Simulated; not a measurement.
**Ba2NaOsO6: computed property card**

Ba2NaOsO6:
```yaml
crystal:
  lattice:
    - [0.00000, 4.13866, 4.13866]
    - [4.13866, 0.00000, 4.13866]
    - [4.13866, 4.13866, 0.00000]
  atoms:
    - { symbol: Na, position: [0.50000, 0.50000, 0.50000] }
    - { symbol: Ba, position: [0.25000, 0.25000, 0.25000] }
    - { symbol: Ba, position: [0.75000, 0.75000, 0.75000] }
    - { symbol: Os, position: [0.00000, 0.00000, 0.00000] }
    - { symbol: O, position: [0.77285, 0.22715, 0.77285] }
    - { symbol: O, position: [0.22715, 0.77285, 0.22715] }
    - { symbol: O, position: [0.77285, 0.22715, 0.22715] }
    - { symbol: O, position: [0.22715, 0.77285, 0.77285] }
    - { symbol: O, position: [0.77285, 0.77285, 0.22715] }
    - { symbol: O, position: [0.22715, 0.22715, 0.77285] }
```
The run is spin-polarised; directions of the spins, atom by atom: 0 0 0 ↑ 0 0 0 0 0 0.

Space group Fm-3m (No. 225); conventional cell a = 8.277 Å, b = 8.277 Å, c = 8.277 Å, α = 90.00°, β = 90.00°, γ = 90.00°.

Method: DFT-r²SCAN with PAW potentials. Geometry: relaxed at this level of theory. Other levels are named where they apply.

**Cell and energy**

```yaml
volume_per_atom: 14.18 Å³
density: 6.84 g/cm³
Formation energy from the elements (no fitted shifts): -2.18 eV/atom
```

**Electronic structure**

```yaml
electronic_character: metallic (no gap)
Density of states at the Fermi level: 0.28 states/eV per atom (mean over ±0.08 eV)
```

**Magnetism**

```yaml
magnetic_order: ferromagnetic
net_moment: 0.10 μB per atom
```

**Mechanics**

```yaml
Bulk modulus (Birch–Murnaghan fit): 93.8 GPa
Pressure derivative B′: 5.2
```

The workflow started from a Materials Project entry (that database holds measured and hypothetical structures alike); the Crystallography Open Database copy checked does not list it. Its standing as an ambient phase is unchecked. The r²SCAN relaxation kept the symmetry of its start; whether a distortion lowers the energy is not shown. Magnetic state: ferromagnetic, chosen from 3 collinear starts compared on coarse meshes (ties went to the first, and starts can fall back to one state), not a proven ground state. Other orbital occupations within this spin state were not tried. No Hubbard U is applied. The references are the lowest solids computed at this level, not always the standard phases (solids in place of the gases). Scalar-relativistic: spin–orbit coupling is off unless named, which matters more the heavier the elements.

Potentials: the earlier of the program's two PAW sets. The files were generated under PBE; for other functionals the program regenerates the frozen cores, and for LDA and PBEsol the local potential too.
